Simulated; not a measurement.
AlBiN2:
```xyz
4
Lattice="3.2801 0.0000 0.0000 -1.6401 2.8407 0.0000 0.0000 0.0000 6.5045" Properties=species:S:1:pos:R:3 pbc="T T T"
Bi     0.0000     1.8938     6.4657
N      0.0000     1.8938     2.9608
Al     1.6401     0.9469     3.3060
N      1.6401     0.9469     5.2848
```

Relaxed with PBEsol. Special points in fractions of this cell's reciprocal vectors: Γ (0.000, 0.000, 0.000); M (0.500, 0.000, 0.000); K (0.333, 0.333, 0.000); A (0.000, 0.000, 0.500); L (0.500, 0.000, 0.500); H (0.333, 0.333, 0.500).

Question: List the band energies nearest the Fermi level at these points for the unnamed program at the PBEsol level (PAW).

Answer: In eV from the Fermi level; about four levels below and three above (degenerate sets whole), none deeper than 8.9 eV; points with the same levels are listed once.

| k | below | above |
|---|---|---|
| Γ | -2.36 -2.36 -1.24 -1.24 | 1.91 4.30 5.88 5.88 |
| M | -3.74 -3.62 -1.92 -0.69 | 0.50 3.05 4.68 |
| K | -5.61 -3.94 -3.79 -3.72 | 0.18 0.27 2.07 |
| A | -2.33 -2.33 -1.27 -1.27 -0.49 | 0.74 4.33 5.86 5.86 |
| L | -3.01 -2.03 -1.34 -0.20 | 3.81 4.66 4.88 |
| H | -4.08 -3.38 -2.77 -1.05 | 0.77 1.34 5.39 |

Space group P3m1. The start of the workflow was typed in or built on a structure type; neither database checked (COD, Materials Project) lists it. Its standing as an ambient phase is unchecked. The PBEsol relaxation kept the symmetry of its start; whether a distortion lowers the energy is not shown. The volume moved by 20 % from the start of the relaxation. Scalar-relativistic: spin–orbit coupling is off unless named, which matters more the heavier the elements.

Potentials: the earlier of the program's two PAW sets. The files were generated under PBE; for other functionals the program regenerates the frozen cores, and for LDA and PBEsol the local potential too.
